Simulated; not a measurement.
# TbHg, first-principles data

TbHg:
```xyz
2
Lattice="3.7078 0.0000 0.0000 0.0000 3.7078 0.0000 0.0000 0.0000 3.7078" Properties=species:S:1:pos:R:3 pbc="T T T"
Tb     1.8539     1.8539     1.8539
Hg     0.0000     0.0000     0.0000
```
The run started spin-polarised and ended ferromagnetic.

Space group Pm-3m (No. 221), CsCl type; conventional cell a = 3.7078 Å, b = 3.7078 Å, c = 3.7078 Å, α = 90.00°, β = 90.00°, γ = 90.00°.

Method: r²SCAN (plane waves, PAW). The cell and atoms are relaxed at this level. Other levels are named where they apply.

**Cell and energy**

```yaml
volume_per_atom: 25.49 Å³
density: 11.71 g/cm³
```

**Electronic structure**

```yaml
electronic_character: metallic (no gap)
Density of states at the Fermi level: 1.0 states/eV per atom (mean over ±0.08 eV)
```

**Magnetism**

```yaml
magnetic_order: ferromagnetic
net_moment: 3.31 μB per atom
```

The first step of the workflow began from a Materials Project structure, measured or hypothetical; the Crystallography Open Database files this formula in space group No. 221, but the cells were not matched. Its standing as an ambient phase is unchecked. The r²SCAN relaxation kept the symmetry of its start; its stability against distortions is not shown here. The final state is ferromagnetic, the only order run, not a proven ground state. The cell computed holds one magnetic atom, so no antiferromagnetic order was within reach. Caveat: open 4f shells can settle in a state that is not the lowest. Other orbital occupations within this spin state were not tried. No Hubbard U is applied. Scalar-relativistic: spin–orbit coupling is off unless named, which matters more the heavier the elements.

Potentials: the later of the program's two PAW sets.
